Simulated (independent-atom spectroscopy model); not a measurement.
# Electron backscattering and penetration of NaHSeO₄

Material: NaHSeO₄, density 2.929 g/cm³ (from a DFT-relaxed cell). Monte Carlo simulation with 6000 electron tracks, free-atom Dirac elastic cross sections and the Joy-Luo stopping power; no straggling, secondaries or channelling.

Beam tilt 0° from the normal.

| beam (keV) | backscatter coefficient | mean exit energy / beam energy | depth holding 99 % of tracks (nm) | median deposition depth (nm) | radius holding 90 % of exits (nm) |
| --- | --- | --- | --- | --- | --- |
| 10 | 0.20 | 0.63 | 940 | 340 | 560 |
| 25 | 0.21 | 0.62 | 4500 | 1500 | 2700 |
| 30 | 0.21 | 0.63 | 6100 | 2100 | 3800 |

Run: 1.6 s of CPU time on 1 thread of Intel(R) Xeon(R) Processor @ 2.60GHz (shared host), peak memory 0.87 GiB.
